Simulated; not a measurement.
Relaxed-ion elastic tensor of CdSiN₂ in space group R-3m (No. 166; Cd on 3a, Si on 3b, N on 6c) in GPa (Voigt order), PBEsol in a plane-wave PAW code; density 7.06 g/cm³, 9.91 Å³ per atom.

```
  445    128    100  -12.5    0.0    0.0
  128    445    100   12.5    0.0    0.0
  100    100    417    0.0    0.0    0.0
-12.5   12.5    0.0   40.5    0.0    0.0
  0.0    0.0    0.0    0.0   40.5  -12.5
  0.0    0.0    0.0    0.0  -12.5    159
```

Problem. Is the crystal mechanically stable?

Solution. Yes: the smallest eigenvalue of C is 39.2 GPa.

Problem. Work out the Voigt, Reuss and Hill averages.

Solution. K_V = 218, K_R = 218, K_H = 218; G_V = 113, G_R = 71.9, G_H = 92.5 GPa.

Problem. Give Young's modulus, Poisson's ratio, Pugh's ratio and the universal anisotropy index.

Solution. E = 9KG/(3K + G) = 243 GPa; ν = 0.31; K/G = 2.36 (ductile by the Pugh limit of 1.75); A_U = 5G_V/G_R + K_V/K_R − 6 = 2.88.

Problem. Estimate the sound speeds and the Debye temperature.

Solution. v_l = √((K + 4G/3)/ρ) = 6950 m/s, v_t = √(G/ρ) = 3620 m/s, mean 4050 m/s; Θ = (h/k)(3n/4πV)^(1/3) v_m = 562 K.

Problem. Solve the Christoffel equation for the three sound speeds along x, y, z.

Solution. Eigenvalues of C_ijkl n_j n_l equal ρv². In km/s, slowest first: x 2.36, 4.76, 7.94; y 2.38, 4.74, 7.95; z 2.39, 2.39, 7.69.

Problem. How much does each axis shrink under pressure?

Solution. Linear compressibilities β_i = Σ_j S_ij (j = 1 to 3): x 1.4, y 1.4, z 1.7 per TPa.

The start of the workflow was typed in or built on a structure type; neither database checked (COD, Materials Project) lists it. Whether it is the stable phase at ambient conditions was not checked. Symmetry was held in the PBEsol relaxation; of distortions, only those at the zone centre were tested.

Potentials: the earlier of the program's two PAW sets. The files were generated under PBE; for other functionals the program regenerates the frozen cores, and for LDA and PBEsol the local potential too.
